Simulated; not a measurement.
V2O5:
```cif
data_O20V8
_chemical_formula_sum 'V8 O20'
_space_group_name_H-M_alt 'Pnma'
_space_group_IT_number 62
_space_group_name_Hall '-P 2ac 2n'
_cell_length_a 10.00234
_cell_length_b 3.55363
_cell_length_c 10.25772
_cell_angle_alpha 90.000
_cell_angle_beta 90.000
_cell_angle_gamma 90.000
loop_
_space_group_symop_operation_xyz
  'x, y, z'
  '-x, -y, -z'
  '-x+1/2, -y, z+1/2'
  'x+1/2, y, -z+1/2'
  'x+1/2, -y+1/2, -z+1/2'
  '-x+1/2, y+1/2, z+1/2'
  '-x, y+1/2, -z'
  'x, -y+1/2, z'
loop_
_atom_site_label
_atom_site_type_symbol
_atom_site_symmetry_multiplicity
_atom_site_Wyckoff_symbol
_atom_site_fract_x
_atom_site_fract_y
_atom_site_fract_z
_atom_site_occupancy
V1 V 4 c 0.12521 0.75000 0.01079 1
V2 V 4 c 0.07206 0.25000 0.60056 1
O1 O 4 c 0.00127 0.25000 0.73794 1
O2 O 4 c 0.43634 0.25000 0.04117 1
O3 O 4 c 0.07107 0.25000 0.03293 1
O4 O 4 c 0.29364 0.25000 0.37948 1
O5 O 4 c 0.24615 0.25000 0.63162 1
```

Relaxed at zero pressure with plane-wave PAW PBEsol.

Problem. The volume is lowered by 3 % and shape and atoms relax at that volume. What pressure results, and how do the axes share the change?

Solution. 0.6 GPa; a -0.7 %, b -0.1 %, c -2.3 %; the energy rises by 1 meV/atom.

Problem. The gap sampled on the k-mesh is 2.06 eV before. And after?

Solution. 2.04 eV.

Problem. Give the new structure.

Solution. 
Space group Pnma (No. 62); a = 9.937 Å, b = 3.551 Å, c = 10.023 Å, α = β = γ = 90.00°

```tsv
atom	site	symmetry	x	y	z
V	4c	.m.	0.1255	0.7500	0.0146
V	4c	.m.	0.0711	0.2500	0.6039
O	4c	.m.	0.0020	0.7500	0.2562
O	4c	.m.	0.4367	0.2500	0.0432
O	4c	.m.	0.0709	0.2500	0.0354
O	4c	.m.	0.2906	0.2500	0.3815
O	4c	.m.	0.2451	0.2500	0.6388
```

The phase is kept; no other phase was compared at this pressure.

The workflow started from a Materials Project entry (that database holds measured and hypothetical structures alike); the Crystallography Open Database copy checked does not list it. COD files the formula under space group No. 31, 59. Its standing as an ambient phase is unchecked. The cell was relaxed with PBEsol under the symmetry of its start; its stability against distortions is not shown here. No spin polarisation was allowed. No Hubbard U is applied.

Potentials: the later of the program's two PAW sets.
